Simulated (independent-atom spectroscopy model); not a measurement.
## K₂MnSe₂O₆: microprobe k-ratios

Material: K₂MnSe₂O₆, density 3.783 g/cm³ (from a cell in the Crystallography Open Database). Simulated microprobe data: single-scattering Monte Carlo (8000 tracks, Dirac elastic cross sections, Joy-Luo stopping), k-ratios against notional pure-element standards, absorption on the way out, no fluorescence or Coster-Kronig feeding. H to Be give no line. Absorption of lines under 1 keV comes from tables that are poor there, so their k-ratios are uncertain by tens of per cent; lines near an edge of the matrix are ill-defined too.

Input settings:

```yaml
task: "epma"
elements: ["K", "Mn", "Se", "O"]
counts: [2, 1, 2, 6]
density: 3.783   # g/cm^3
beam_energy: 25.0   # keV
take_off_angle: 40   # deg
```

Beam 25 keV at normal incidence, take-off angle 40°.

| line | mass share (%) | k-ratio | k / mass fraction | escaping fraction | mean depth (nm) |
| --- | --- | --- | --- | --- | --- |
| K Kα | 20.2 | 0.174 | 0.86 | 0.75 | 1100 |
| Mn Kα | 14.2 | 0.130 | 0.92 | 0.91 | 1000 |
| Se Lα | 40.8 | 0.259 | 0.63 | 0.37 | 1200 |
| O Kα | 24.8 | 0.0517 | 0.21 | 0.07 | 1200 |

Run: 0.88 s of CPU time on 1 thread of Intel(R) Xeon(R) Processor @ 2.60GHz (shared host), peak memory 0.87 GiB. The time includes the standards where they had not yet been cached.
